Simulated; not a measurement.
Level of theory: DFT PBE, scalar-relativistic, plane waves, PAW. All cells share a 420 eV cutoff and Γ-centred k meshes spaced at most about 0.3 Å⁻¹ (about 0.25 or finer for metals, 2π included). Spin is collinear.

Temperature and zero-point effects are left out.

Compare these two cells of CoRu5, each relaxed at this level.

A. (parallel moments up to 1.1 μB)

Space group P4/mmm (No. 123). a = 2.676 Å, b = 2.676 Å, c = 11.176 Å, α = 90.00°, β = 90.00°, γ = 90.00°
```json
{"atom": "Co", "site": "1b", "symmetry": "4/mmm", "x": "0.0000", "y": "0.0000", "z": "0.5000"}
{"atom": "Ru", "site": "2g", "symmetry": "4mm", "x": "0.0000", "y": "0.0000", "z": "0.8277"}
{"atom": "Ru", "site": "1c", "symmetry": "4/mmm", "x": "0.5000", "y": "0.5000", "z": "0.0000"}
{"atom": "Ru", "site": "2h", "symmetry": "4mm", "x": "0.5000", "y": "0.5000", "z": "0.3423"}
```

B. (parallel moments up to 1.3 μB)

Space group P-6m2 (No. 187). a = 2.703 Å, b = 2.703 Å, c = 12.661 Å, α = 90.00°, β = 90.00°, γ = 120.00°
```csv
atom,site,symmetry,x,y,z
Co,1f,-6m2,0.6667,0.3333,0.5000
Ru,1c,-6m2,0.3333,0.6667,0.0000
Ru,2h,3m.,0.3333,0.6667,0.3388
Ru,2i,3m.,0.6667,0.3333,0.1709
```

Problem. Which form is favoured at zero pressure, and by what margin per atom?

Solution. B is lower, by 91 meV/atom. A has Co and Ru ordered on fcc sites, space group P4/mmm (No. 123), 13.3 Å³/atom and no gap on its mesh; B has Co and Ru ordered on hcp sites, space group P-6m2 (No. 187), 13.4 Å³/atom and no gap. Counting all near atoms (those within 1.25 times the shortest distance at each site), A and B both have Co 12, Ru 12. Even the lower one lies +0.05 eV/atom against the reference forms of the elements (uncorrected), so neither is stable at this level. Both come from invented guesses.

Another magnetic order may lie lower. Cells relaxed within their symmetry can be saddle points.
